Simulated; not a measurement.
C2H6 on the (001) surface of PtSe₂, space group P-3m1 (No. 164) (top face towards +c; held atoms: 1, 2, 3, 4), one molecule per 49.3 Å². Starting structure (flat, lowest atom H over a bridge Se-Se site; the molecule's atoms stand last):

```yaml
crystal:
  lattice:
    - [7.54340, 0.00000, 0.00000]
    - [-3.77170, 6.53278, 0.00000]
    - [0.00000, 0.00000, 22.63541]
  atoms:
    - { symbol: Se, position: [0.33333, 0.16667, 0.35343] }
    - { symbol: Se, position: [0.33333, 0.66667, 0.35343] }
    - { symbol: Se, position: [0.83333, 0.16667, 0.35343] }
    - { symbol: Se, position: [0.83333, 0.66667, 0.35343] }
    - { symbol: Pt, position: [0.00000, 0.00000, 0.41031] }
    - { symbol: Pt, position: [0.00000, 0.50000, 0.41031] }
    - { symbol: Pt, position: [0.50000, 0.00000, 0.41031] }
    - { symbol: Pt, position: [0.50000, 0.50000, 0.41031] }
    - { symbol: Se, position: [0.16667, 0.33333, 0.46720] }
    - { symbol: Se, position: [0.16667, 0.83333, 0.46720] }
    - { symbol: Se, position: [0.66667, 0.33333, 0.46720] }
    - { symbol: Se, position: [0.66667, 0.83333, 0.46720] }
    - { symbol: C, position: [0.16168, 0.82021, 0.60315] }
    - { symbol: C, position: [0.97431, 0.84581, 0.60315] }
    - { symbol: H, position: [0.21931, 0.83267, 0.64897] }
    - { symbol: H, position: [0.28393, 0.94114, 0.57550] }
    - { symbol: H, position: [0.12105, 0.66779, 0.58496] }
    - { symbol: H, position: [0.85204, 0.72488, 0.63079] }
    - { symbol: H, position: [0.91667, 0.83333, 0.55732] }
    - { symbol: H, position: [0.01493, 0.99824, 0.62133] }
```

These are results of an electronic-structure code, DFT PBE+D3(BJ), scalar-relativistic, plane waves, PAW, not measurements. Cutoff 420 eV; k points 3×3×1 on the computed 20-atom cell (Γ-centred); Gaussian smearing, width 0.10 eV; no spin polarisation. The cell repeats along c with a dipole correction in the vacuum.

E_ads is per molecule, from the clean relaxed slab and the free relaxed molecule; negative means bound; no zero-point or thermal terms, forces under 0.04 eV/Å, and the free molecule is spin-polarised where open-shell. Heights count from the highest slab atom.

Q: What does it relax to?

A: E_ads = -0.20 eV; the molecule stays whole. Final structure after 5 steps:

```yaml
crystal:
  lattice:
    - [7.54340, 0.00000, 0.00000]
    - [-3.77170, 6.53278, 0.00000]
    - [0.00000, 0.00000, 22.63541]
  atoms:
    - { symbol: Se, position: [0.33333, 0.16667, 0.35343] }
    - { symbol: Se, position: [0.33333, 0.66667, 0.35343] }
    - { symbol: Se, position: [0.83333, 0.16667, 0.35343] }
    - { symbol: Se, position: [0.83333, 0.66667, 0.35343] }
    - { symbol: Pt, position: [0.99999, 0.99990, 0.41029] }
    - { symbol: Pt, position: [0.00004, 0.50004, 0.41034] }
    - { symbol: Pt, position: [0.50001, 0.00002, 0.41024] }
    - { symbol: Pt, position: [0.49996, 0.50000, 0.41037] }
    - { symbol: Se, position: [0.16662, 0.33320, 0.46732] }
    - { symbol: Se, position: [0.16717, 0.83344, 0.46673] }
    - { symbol: Se, position: [0.66661, 0.33330, 0.46730] }
    - { symbol: Se, position: [0.66635, 0.83333, 0.46721] }
    - { symbol: C, position: [0.16781, 0.82077, 0.62649] }
    - { symbol: C, position: [0.98052, 0.84635, 0.61988] }
    - { symbol: H, position: [0.20963, 0.82405, 0.67307] }
    - { symbol: H, position: [0.30144, 0.94321, 0.60359] }
    - { symbol: H, position: [0.14014, 0.67474, 0.60774] }
    - { symbol: H, position: [0.84678, 0.72413, 0.64273] }
    - { symbol: H, position: [0.93805, 0.84200, 0.57324] }
    - { symbol: H, position: [0.00853, 0.99323, 0.63797] }
```

Each end is the local minimum that its start leads to.

Wall-clock times, where recorded: PBE+D3(BJ) single point (3 runs, 8 to 20 atoms), 2.9 to 19 s each on 4 threads; PBE+D3(BJ) cell relaxation (3 atoms), 1.7 min on one thread; PBE+D3(BJ) relaxation (4 runs, 12 to 20 atoms), 38 s to 6.1 min each on 4 threads. They ran on AMD EPYC 7R43 (Zen 3) or Intel Xeon 6975P-C (Granite Rapids). Launch command of the longest: `dft run input.yaml --threads 4 --pin off --max-ram 10240MiB --backend cpu --events-out ev --progress --plain --runs-dir out`. Each time covers all that its run computed. The hosts were shared, and the program was a development build.
